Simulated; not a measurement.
Ag5PS4Cl2: pressure and gap against volume

A database entry relaxed whole under r2SCAN (Amm2):

```
CELL_PARAMETERS angstrom
7.41824 0.00000 0.00000
0.00000 5.61217 3.10640
0.00000 -5.61217 3.10640
ATOMIC_POSITIONS crystal
Ag 0.21935 0.06041 0.67204
Ag 0.78065 0.67204 0.06041
Ag 0.78065 0.06041 0.67204
Ag 0.21935 0.67204 0.06041
Ag 0.50000 0.40975 0.40975
P 0.00000 0.46434 0.46434
S 0.00000 0.40840 0.11583
S 0.00000 0.11583 0.40840
S 0.22800 0.65638 0.65638
S 0.77200 0.65638 0.65638
Cl 0.50000 0.94520 0.28500
Cl 0.50000 0.28500 0.94520
```

The cell was scaled uniformly, its shape held, and the atoms relaxed at each volume with plane-wave PAW DFT (r2SCAN, 500 eV, 4×6×6 Γ-centred mesh, fermi-dirac occupations of width 0.020 eV; no spin, no spin-orbit coupling). One row is withheld.

```tsv
volume (Å³/atom)	energy over the lowest (meV/atom)	pressure (GPa)	gap over mesh and path (eV)
20.261	14.1	3.73	1.953
20.692	5.9	2.32	1.905
21.123	1.4	1.09	1.863
21.555	0.0	-0.02	1.821
21.986	?	?	?
22.417	5.1	-1.81	1.759
22.848	11.0	-2.54	1.733
```

Question: Fit the pressures of the other rows to the third-order Birch-Murnaghan form.

Answer: With f = [(V₀/V)^(2/3) − 1]/2 and P = 3B₀f(1 + 2f)^(5/2)[1 + 3(B₀′ − 4)f/2], least squares gives V₀ = 21.55 Å³ an atom, B₀ = 51.1 GPa and B₀′ = 5.5; the rows miss the fit by less than 0.01 GPa. The slope of the energies differs from these pressures by less than 0.05 GPa.

Question: How does the gap move with volume?

Answer: A parabola in ln(V/V₀) through the other rows has the slope dE_g/d ln V = -1.8 eV at V₀, so by B₀ the gap moves by +36 meV a GPa at this fixed shape: it widens under pressure.

Question: What does the withheld row hold?

Answer: The fit gives -0.97 GPa at 21.986 Å³; the run gave -0.97 GPa and 1.4 meV an atom. Its gap is 1.790 eV, against 1.788 eV from the parabola.

Caveats: the shape of the cell was held, so B₀ is an upper bound where the axes differ in stiffness; 0 K, fixed nuclei; the symmetry was kept, and this need not be the phase that is stable at 0 K; one mesh for all volumes; r2SCAN gaps lie as a rule under measured ones; the slope of the gap can be off by tens of per cent, more where shallow d levels or spin-orbit coupling act on the edges; pressure is positive in compression.

Time and hardware: 8 timed runs behind this (inputs of 12 atoms) took 41 to 86 s of wall time each (median 62 s), on 4 threads of AMD EPYC 9R45 (Zen 5). Launch command: `dft run input.yaml --threads 4 --pin off --max-ram 10240MiB --backend cpu --events-out ev --progress --plain --runs-dir out`. The hosts were shared, so the times are rough. The program was a development build.
